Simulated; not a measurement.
HfO2:
```yaml
crystal:
  lattice:
    - [5.52702, 0.00000, 0.00000]
    - [0.00000, 3.29377, 0.00000]
    - [0.00000, 0.00000, 6.45304]
  atoms:
    - { symbol: Hf, position: [0.75318, 0.25000, 0.11130] }
    - { symbol: Hf, position: [0.24682, 0.75000, 0.88870] }
    - { symbol: Hf, position: [0.74682, 0.75000, 0.61130] }
    - { symbol: Hf, position: [0.25318, 0.25000, 0.38870] }
    - { symbol: O, position: [0.97639, 0.75000, 0.33944] }
    - { symbol: O, position: [0.02361, 0.25000, 0.66056] }
    - { symbol: O, position: [0.52361, 0.25000, 0.83944] }
    - { symbol: O, position: [0.47639, 0.75000, 0.16056] }
    - { symbol: O, position: [0.85965, 0.75000, 0.92544] }
    - { symbol: O, position: [0.14035, 0.25000, 0.07456] }
    - { symbol: O, position: [0.64035, 0.25000, 0.42544] }
    - { symbol: O, position: [0.35965, 0.75000, 0.57456] }
```

Relaxed with PBEsol. Special points in fractions of this cell's reciprocal vectors: Γ (0.000, 0.000, 0.000); X (0.500, 0.000, 0.000); S (0.500, 0.500, 0.000); Y (0.000, 0.500, 0.000); Z (0.000, 0.000, 0.500); U (0.500, 0.000, 0.500); R (0.500, 0.500, 0.500); T (0.000, 0.500, 0.500).

Task: List the band energies nearest the valence-band maximum at these points for DFT-PBEsol with spin–orbit coupling with PAW potentials.

Result: In eV from the valence-band maximum; about four levels below and three above (degenerate sets whole), none deeper than 8.9 eV; points with the same levels are listed once.

```csv
k,below,above
Γ,-0.12 -0.12 0.00 0.00,3.24 3.24 4.33 4.33
X,-0.40 -0.40 -0.40 -0.40,4.18 4.18 4.18 4.18
S,-0.75 -0.75 -0.75 -0.75 -0.75 -0.75 -0.75 -0.75,5.59 5.59 5.59 5.59
Y,-0.70 -0.70 -0.70 -0.70,5.18 5.18 5.18 5.18
Z,-0.40 -0.40 -0.40 -0.40,4.17 4.17 4.17 4.17
U,-0.51 -0.51 -0.51 -0.51,4.98 4.98 4.98 4.98
R,-0.76 -0.76 -0.76 -0.76 -0.75 -0.75 -0.75 -0.75,5.86 5.86 5.86 5.86
T,-0.85 -0.85 -0.85 -0.85,5.15 5.15 5.15 5.15
```

Space group Pnma. The first step of the workflow began from a Materials Project structure, measured or hypothetical; the Crystallography Open Database copy checked does not list it. It is not the phase usual at ambient conditions (space group No. 14, 29). The cell was relaxed with PBEsol under the symmetry of its start; its stability against distortions is not shown here. The run is not spin-polarised.

Potentials: the later of the program's two PAW sets.
